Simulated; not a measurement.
Values for one crystal, relaxed and computed with an electronic-structure code at the r²SCAN level (PAW); other levels are named.

- Volume per atom: 16.30 Å³
- Electronic character: metallic (no gap)
- Bulk modulus (Birch–Murnaghan fit): 87.2 GPa
- Poisson's ratio: 0.40
- Young's modulus: 55.1 GPa
- Pressure derivative B′: 4.4
- Hill bulk and shear moduli: 87.5 and 19.7 GPa

**Question.** Which of these materials gives this?
A) Ce, nearly fcc (Cu type)
B) Cs, β-Sn type
C) Al, A15 (β-W type)
D) Ba, fcc (Cu type)

**Answer.** C, Al, A15 (β-W type)

Space group Pm-3n (A15 (β-W type)). The start of the workflow was typed in or built on a structure type; neither database checked (COD, Materials Project) lists it. It is not the phase usual at ambient conditions (space group No. 225). The cell was relaxed with r²SCAN under the symmetry of its start; its stability against distortions is not shown here. As this level gives no gap, shear constants depend on the k-mesh and smearing (Fermi–Dirac, 0.1 eV here).

Potentials: the later of the program's two PAW sets.
